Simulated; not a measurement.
In₃Ru:
```xyz
16
Lattice="7.0879 0.0000 0.0000 0.0000 7.0879 0.0000 0.0000 0.0000 7.3645" Properties=species:S:1:pos:R:3 pbc="T T T"
In     1.1056     1.1056     1.9374
In     5.9823     5.9823     5.4271
In     2.4383     4.6496     5.6196
In     4.6496     2.4383     1.7448
In     5.9823     5.9823     1.9374
In     1.1056     1.1056     5.4271
In     4.6496     2.4383     5.6196
In     2.4383     4.6496     1.7448
In     3.5440     0.0000     0.0000
In     3.5440     0.0000     3.6822
In     0.0000     3.5440     3.6822
In     0.0000     3.5440     0.0000
Ru     4.6423     4.6423     0.0000
Ru     2.4456     2.4456     0.0000
Ru     5.9896     1.0983     3.6822
Ru     1.0983     5.9896     3.6822
```

Relaxed with PBE (plane waves, PAW). Indices refer to the conventional cell of P4_2/mnm, a = b = 7.0879 Å, c = 7.3645 Å, α = β = γ = 90.00°.

Question: Simulate the powder diffraction pattern (Mo Kα, λ = 0.71073 Å; lines above 1 %) up to 2θ = 45°.

Answer: Simulated powder pattern, Mo Kα, λ = 0.71073 Å (kinematic, ideal powder, no thermal factors, no anomalous dispersion; the 30 strongest lines at most, above 1 %, up to 2θ = 45°):

```csv
2θ (°),d (Å),I/Imax (%),hkl
7.98,5.107,23,(101)
9.84,4.143,10,(111)
12.87,3.170,15,(210)
13.76,2.967,32,(112)
16.00,2.553,25,(202)
16.30,2.506,12,(220)
17.01,2.402,100,(212)
18.18,2.250,9.1,(301)
18.25,2.241,57,(310)
18.55,2.205,7.2,(113)
19.75,2.072,4.8,(222)
22.26,1.841,17,(004)
23.38,1.754,5.9,(223)
24.56,1.671,5.7,(330)
25.72,1.597,9.9,(402)
25.91,1.585,9.8,(420)
26.37,1.558,16,(412)
27.02,1.521,12,(332)
27.72,1.484,4.9,(224)
28.93,1.423,28,(314)
31.72,1.300,4.2,(512)
32.95,1.253,4.5,(440)
33.32,1.239,19,(522)
34.42,1.201,7.7,(424)
35.01,1.181,7.8,(600)
36.18,1.145,8.8,(216)
39.17,1.060,6.2,(542)
40.13,1.036,4.4,(444)
41.88,0.994,8.0,(604)
44.89,0.931,5.8,(730)
```

The first step of the workflow began from a Materials Project structure, measured or hypothetical; the Crystallography Open Database copy checked does not list it. Its standing as an ambient phase is unchecked. The cell was relaxed with PBE under the symmetry of its start; whether a distortion lowers the energy is not shown. No spin polarisation was allowed.

Potentials: the later of the program's two PAW sets.
